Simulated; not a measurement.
BiCuP$_{2}$S$_{6}$:
```
CELL_PARAMETERS angstrom
      6.26031     0.00000     0.00000
     -3.13015     5.42159     0.00000
      0.00000     0.00000    33.00000
ATOMIC_POSITIONS crystal
  P  0.00000 0.00000 0.53290
  S  0.99114 0.30682 0.55228
  S  0.31568 0.00886 0.55228
  S  0.69318 0.68432 0.55228
  Cu 0.33333 0.66667 0.54142
  Bi 0.66667 0.33333 0.49167
  P  0.00000 0.00000 0.46454
  S  0.03924 0.71181 0.44772
  S  0.67257 0.96076 0.44772
  S  0.28819 0.32743 0.44772
```
The layer is periodic in x and y and isolated along z.

Relaxed with r²SCAN+D4. r²SCAN+D4 in a plane-wave PAW code gives a gap of 2.35 eV.

Task: What gap does HSE06 give on the same cell (PAW)?

Result: 2.93 eV, 0.58 eV more. The hybrid was solved on the same 6×6×1 mesh and at a few special points; its gap is the smallest among all of these.

```tsv
k	v1 r²SCAN+D4	c1 r²SCAN+D4	v1 HSE06	c1 HSE06
Γ	-0.10	2.56	…	…
M	-0.13	2.73	…	…
K	-0.18	2.35	-0.35	2.93
```

Task: Top valence (v1) and lowest conduction level (c1) in eV from each method's valence maximum (which need not be a listed point): supply the withheld HSE06 values.

Result: 
- Γ, v1 HSE06: -0.31
- Γ, c1 HSE06: 3.18
- M, v1 HSE06: -0.26
- M, c1 HSE06: 3.33

Cost on shared cores: the r²SCAN+D4 run (SCF on a 6×6×1 mesh, then bands and DOS) around 15 core-minutes (rough), the HSE06 run (SCF on 6×6×1, then a few points) very roughly 70 core-minutes; the tasks are unlike.

Space group P3 (polar CuInP2S6-type). The layer was typed in or built on a layer type; whether it exists free-standing was not checked. Symmetry was held in the r²SCAN+D4 relaxation; its stability against distortions is not shown here. No spin polarisation was allowed. Scalar-relativistic: spin–orbit coupling is off unless named, which matters more the heavier the elements.

Potentials: the later of the program's two PAW sets.
